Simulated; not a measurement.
CuI (zinc blende, space group No. 216) under volume change, plane-wave PAW LDA, scaled uniformly.

```tsv
V (Å³/atom)	E − E(relaxed) (meV/atom)	P (GPa)	gap on the k-mesh (eV)
22.913	43.8	6.81	1.53
23.669	18.2	4.11	1.42
24.424	4.3	1.87	1.32
25.180	0.0	0.00	1.22
25.935	3.8	-1.56	1.13
26.690	14.3	-2.85	1.05
27.446	30.3	-3.92	0.98
```

### Question
What does a third-order Birch–Murnaghan fit give for V₀, B₀ and B′?

### Answer
V₀ = 25.18 Å³/atom, B₀ = 56.7 GPa, B′ = 5.1.

### Question
How does the gap respond to pressure near equilibrium?

### Answer
dE_g/d ln V ≈ -3.0 eV, so dE_g/dP = −(dE_g/d ln V)/B₀ ≈ 54 meV/GPa (for the gap sampled on this mesh).

Space group F-43m (zinc blende). The cell was relaxed with LDA under the symmetry of its start; phonons on a q-mesh show no instability. The run is not spin-polarised. The volume moved by -17 % from the start of the relaxation. Spin–orbit coupling is left out wherever it is not named.

Potentials: the later of the program's two PAW sets.
